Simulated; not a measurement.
# Ti3Pt and its competing phases

These are results of an electronic-structure code, DFT PBE, scalar-relativistic, plane waves, PAW, not measurements. Settings: cutoff 420 eV, Γ-centred meshes spaced at most about 0.3 Å⁻¹, and about 0.25 Å⁻¹ or finer for metals (2π included), Gaussian smearing. No spin polarisation.

Energies over the elements count from the elements' standard structures at the same level, with no fitted energy shifts.

Temperature and zero-point effects are left out. These runs have no spin–orbit coupling, which can matter for Pt.

The competitors are the elements and 5 reference phases of this chemical system (from databases or known types: Ti3Pt, Ti3Pt5, TiPt, TiPt3, TiPt8), relaxed at the same level; other known phases may be missing.

The candidate was reached from: TlIn3 type (P4/mmm).

```xyz
4
Lattice="3.1586 0.0000 0.0000 0.0000 3.1586 0.0000 0.0000 0.0000 6.5572" Properties=species:S:1:pos:R:3 pbc="T T T"
Ti    1.5793    1.5793    4.9668
Ti    0.0000    0.0000    3.2786
Ti    1.5793    1.5793    1.5905
Pt    0.0000    0.0000    0.0000
```

Q: Where does it stand against these competitors?

A: Not the lowest form: another structure of the same formula lies lower. Its formation energy is -0.512 eV/atom. The lowest competing phase at this composition is this:

| phase | space group | source | share of atoms | ΔE_f (eV/atom) |
| --- | --- | --- | --- | --- |
| Ti3Pt | Pm-3n (No. 223) | Materials Project | 1.0000 | -0.650 |

The candidate lies 138 meV/atom above this phase. The candidate matches no cell in the subsets of the Crystallography Open Database and the Materials Project at hand. It is metastable at best. Whether it is a true minimum wasn't tested by phonons.
